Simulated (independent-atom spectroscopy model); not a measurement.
**Fe₉O₁₀: electron backscattering and penetration**

Material: Fe₉O₁₀, density 5.351 g/cm³ (from a DFT-relaxed cell). Monte Carlo simulation with 6000 electron tracks, free-atom Dirac elastic cross sections and the Joy-Luo stopping power; no straggling, secondaries or channelling.

Input settings:

```yaml
task: "sem"
elements: ["Fe", "O"]
counts: [9, 10]
density: 5.351   # g/cm^3
beam_energy: [15, 30, 50]   # keV
tilt: 0   # deg
```

Beam tilt 0° from the normal.

| beam (keV) | backscatter coefficient | mean exit energy / beam energy | depth holding 99 % of tracks (nm) | median deposition depth (nm) | radius holding 90 % of exits (nm) |
| --- | --- | --- | --- | --- | --- |
| 15 | 0.24 | 0.65 | 1000 | 340 | 590 |
| 30 | 0.24 | 0.65 | 3300 | 1100 | 1900 |
| 50 | 0.22 | 0.65 | 7800 | 2700 | 4700 |

Run: 2.7 s of CPU time on 1 thread of Intel(R) Xeon(R) Processor @ 2.60GHz (shared host), peak memory 0.87 GiB.
